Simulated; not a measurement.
Q: CdCO$_{3}$ in space group R-3c (No. 167; Cd on 6b, C on 6a, O on 18e) is relaxed with plane-wave PAW PBE. What lattice parameters of the conventional cell result?

A: a = 4.998 Å, c = 16.638 Å.

Q: Give the free coordinates with the occupied sites.

A: In one choice of origin and axes:

| atom | site | symmetry | x | y | z |
|---|---|---|---|---|---|
| Cd | 6b | -3. | 0.0000 | 0.0000 | 0.0000 |
| C | 6a | 32 | 0.0000 | 0.0000 | 0.2500 |
| O | 18e | .2 | 0.2592 | 0.2592 | 0.7500 |

Q: Is it a metal or does it have a gap at this level?

A: A gap of 2.64 eV, indirect.

The workflow started from an entry of the Crystallography Open Database (COD). Whether it is the stable phase at ambient conditions was not checked. The cell was relaxed with PBE under the symmetry of its start; whether a distortion lowers the energy is not shown. Spin–orbit coupling is left out wherever it is not named.

Potentials: the later of the program's two PAW sets.
